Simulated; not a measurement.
Relaxed-ion elastic tensor of ScGeCN in space group P3m1 (No. 156; Sc on 1b, Ge on 1c, C on 1b, N on 1c) in GPa (Voigt order), the unnamed program at the PBEsol level (PAW); density 4.56 g/cm³, 13.07 Å³ per atom.

|  | 1 | 2 | 3 | 4 | 5 | 6 |
|---|---|---|---|---|---|---|
| 1 | 285 | 108 | 103 | 0.6 | 0.0 | 0.0 |
| 2 | 108 | 285 | 103 | -0.6 | 0.0 | 0.0 |
| 3 | 103 | 103 | 188 | 0.0 | 0.0 | 0.0 |
| 4 | 0.6 | -0.6 | 0.0 | 44.3 | 0.0 | 0.0 |
| 5 | 0.0 | 0.0 | 0.0 | 0.0 | 44.3 | 0.6 |
| 6 | 0.0 | 0.0 | 0.0 | 0.0 | 0.6 | 88.6 |

Q: Is the crystal mechanically stable?

A: Yes: the smallest eigenvalue of C is 44.3 GPa.

Q: Work out the Voigt, Reuss and Hill averages.

A: K_V = 154, K_R = 147, K_H = 151; G_V = 65.0, G_R = 58.6, G_H = 61.8 GPa.

Q: Give Young's modulus, Poisson's ratio, Pugh's ratio and the universal anisotropy index.

A: E = 9KG/(3K + G) = 163 GPa; ν = 0.32; K/G = 2.44 (ductile by the Pugh limit of 1.75); A_U = 5G_V/G_R + K_V/K_R − 6 = 0.59.

Q: Estimate the sound speeds and the Debye temperature.

A: v_l = √((K + 4G/3)/ρ) = 7150 m/s, v_t = √(G/ρ) = 3680 m/s, mean 4120 m/s; Θ = (h/k)(3n/4πV)^(1/3) v_m = 521 K.

Q: Solve the Christoffel equation for the three sound speeds along x, y, z.

A: Eigenvalues of C_ijkl n_j n_l equal ρv² (piezoelectric stiffening left out). In km/s, slowest first: x 3.12, 4.41, 7.91; y 3.12, 4.41, 7.91; z 3.12, 3.12, 6.41.

Q: How much does each axis shrink under pressure?

A: Linear compressibilities β_i = Σ_j S_ij (j = 1 to 3): x 1.6, y 1.6, z 3.6 per TPa.

The start of the workflow was typed in or built on a structure type; neither database checked (COD, Materials Project) lists it. Its standing as an ambient phase is unchecked. The PBEsol relaxation kept the symmetry of its start; its stability against distortions is not shown here. No spin polarisation was allowed.

Potentials: the earlier of the program's two PAW sets. The files were generated under PBE; for other functionals the program regenerates the frozen cores, and for LDA and PBEsol the local potential too.
